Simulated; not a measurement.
ZrRh3 in space group I4/mmm (No. 139; Rh on 2b, Rh on 4d, Zr on 2a) at seven volumes, PBEsol (plane waves, PAW), shape and atoms relaxed at each. One row is withheld.

| V (Å³/atom) | P (GPa) |
|---|---|
| 13.668 | 27.13 |
| 14.118 | ? |
| 14.569 | 7.55 |
| 15.019 | 0.00 |
| 15.470 | -6.36 |
| 15.921 | -11.71 |
| 16.371 | -16.21 |

Question: Fit the shown pressures and predict the withheld one.

Answer: P = (3/2)B₀(x^(7/2) − x^(5/2))[1 + (3/4)(B′ − 4)(x − 1)] with x = (V₀/V)^(2/3). Least squares on the six rows gives V₀ = 15.019 Å³/atom, B₀ = 230 GPa, B′ = 4.71. At V = 14.118, x = 1.0421 and P = 16.47 GPa. The run itself gave 16.50 GPa.

A made-up cell: these elements were put on the sites of a structure type; neither database checked (COD, Materials Project) lists it. COD files the formula under space group No. 221, so this cell is another polymorph or a model. Whether it is the stable phase at ambient conditions was not checked. Symmetry was held in the PBEsol relaxation; of distortions, only those at the zone centre were tested. The run is not spin-polarised.

Potentials: the earlier of the program's two PAW sets. The files were generated under PBE; for other functionals the program regenerates the frozen cores, and for LDA and PBEsol the local potential too.
